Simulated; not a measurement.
MgO (rock salt, Fm-3m) at seven volumes, plane-wave PAW r²SCAN, scaled uniformly. One row is withheld.

| V (Å³/atom) | P (GPa) | gap on the k-mesh (eV) |
|---|---|---|
| 8.453 | 19.09 | 6.70 |
| 8.732 | 11.73 | 6.34 |
| 9.011 | 5.43 | 6.00 |
| 9.289 | 0.02 | 5.69 |
| 9.568 | -4.62 | 5.39 |
| 9.847 | ? | ? |
| 10.125 | -12.04 | 4.85 |

Task: Fit the shown pressures and predict the withheld one.

Result: P = (3/2)B₀(x^(7/2) − x^(5/2))[1 + (3/4)(B′ − 4)(x − 1)] with x = (V₀/V)^(2/3). Least squares on the six rows gives V₀ = 9.291 Å³/atom, B₀ = 167 GPa, B′ = 4.06. At V = 9.847, x = 0.9620 and P = -8.63 GPa. The run itself gave -8.61 GPa.

Task: Do the same for the gap.

Result: A parabola in y = ln(V/V₀) gives E_g = 5.69 + (-10.2)y + (6)y² eV; at y = 0.0581 that is 5.11 eV. The run gave 5.11 eV.

The cell was relaxed with r²SCAN under the symmetry of its start.

Potentials: the later of the program's two PAW sets.
